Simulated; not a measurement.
Crystals of one structure type (wurtzite) and one family of elements, relaxed and computed with an electronic-structure code at the LDA level (PAW).

| crystal | V (Å³/atom) | B₀ by P(V) fit (GPa) |
|---|---|---|
| BN | 5.76 | 402 |
| BP | 11.32 | 176 |
| BAs | 13.23 | 147 |
| AlP | 20.05 | 89.8 |
| GaAs | 21.97 | ? |
| AlAs | 22.29 | 75.4 |
| InP | 24.71 | 70.9 |

Fit a straight line to ln B₀ against ln V and predict the withheld value.

Least squares on the 6 shown rows: ln B₀ = -1.21 × ln V + (8.114), with a scatter of 2 %. For GaAs this gives 79.5. The run itself gave 73.8, outside the scatter: the line misses something about this case.

Not the usual ambient phase: BN, wurtzite; BP, wurtzite; BAs, wurtzite; AlP, wurtzite; GaAs, wurtzite; AlAs, wurtzite; InP, wurtzite. All cells were relaxed under the symmetry of their starts (and spin orders); stability against distortions was not tested throughout. Spin–orbit coupling is left out wherever it is not named.

Potentials: the later of the program's two PAW sets.
